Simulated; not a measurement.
## CdAs: reading a single point

```yaml
crystal:
  lattice:
    - [6.24833, 0.03959, -0.00372]
    - [0.02460, 3.77892, -0.01532]
    - [-0.00413, -0.02739, 6.73294]
  atoms:
    - { symbol: Cd, position: [0.01942, 0.25448, 0.20780] }
    - { symbol: Cd, position: [0.47156, 0.74570, 0.70129] }
    - { symbol: Cd, position: [0.52348, 0.25221, 0.29753] }
    - { symbol: Cd, position: [0.98657, 0.73059, 0.80736] }
    - { symbol: As, position: [0.18888, 0.23637, 0.56698] }
    - { symbol: As, position: [0.29593, 0.73192, 0.06248] }
    - { symbol: As, position: [0.70194, 0.27506, 0.93822] }
    - { symbol: As, position: [0.79689, 0.75501, 0.41171] }
```

The numbers come from plane-wave PAW DFT: r2SCAN, no spin polarisation, 500 eV, 3×5×3 (shifted by 0, 0.5, 0 steps) k points, gaussian occupations (width 0.1498 eV). Nothing was relaxed.

(1) Give the Bader charges.

(2) What happens at the Fermi level?

(3) Is the cell too large or too small?

(4) Which atom feels the largest force, and which way?

Origin: a cell with some sites substituted, so it need not be a known compound. Caveats: many states at the Fermi level without spin polarisation, so a magnetic state may lie lower; the k mesh is coarse if the cell is a metal.

Results:

(1) Bader charges in e: Cd +0.53, As -0.55 to -0.51. In the mean Cd gives up most and As takes most.

(2) It is a metal, with about 4.7 states/eV a cell as the mean within 0.25 eV of the Fermi level, mostly As p (83 %).

(3) The pressure is 11.3 GPa (compression positive), so with the atoms held at these fractions the cell would first expand; the forces are large, so a full relaxation may end otherwise. The principal stresses 9.5, 11.0, 13.3 GPa differ, so its shape would change too.

(4) The largest is on Cd4: 1.19 eV/Å, components (-0.71, 0.40, -0.87). It makes 159° with the line to a nearest neighbour, As6 at 2.58 Å, pointing away from it.

Cost: the run behind this (8 atoms in its input) took 46 s (wall time) on 2 threads (processor not recorded). The program was a development build.
